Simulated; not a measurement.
Given:

NaYS₂:
```
CELL_PARAMETERS angstrom
      1.99231     1.15026     6.68178
     -1.99231     1.15026     6.68178
      0.00000    -2.30053     6.68178
ATOMIC_POSITIONS crystal
  Y  0.50000 0.50000 0.50000
  Na 0.00000 0.00000 0.00000
  S  0.24213 0.24213 0.24213
  S  0.75787 0.75787 0.75787
```

This is the PBE-relaxed structure. x, y and z are the axes in which the lattice vectors are written.

### Question
All from the unnamed program at the PBE level (PAW), unless another level is named. Predict the hole effective mass, band 1 of 2 at the edge.

### Answer
0.99 along x, 3.5 along z (mₑ).

### Question
Next, the band gap?

### Answer
2.32 eV (indirect).

### Question
And the conduction-band minimum?

### Answer
at F (3 equivalent valleys).

### Question
Next, the weight of the conduction-edge state by species (Voronoi cells)?

### Answer
Y 54 %, S 38 %, Na 8 %.

### Question
Next, the valence-band maximum?

### Answer
at Γ.

Space group R-3m. The workflow started from an entry of the Crystallography Open Database (COD, 302 K). Whether it is the stable phase at ambient conditions was not checked. Symmetry was held in the PBE relaxation; whether a distortion lowers the energy is not shown. No spin polarisation was allowed. Spin–orbit coupling is left out wherever it is not named.

Potentials: the later of the program's two PAW sets.
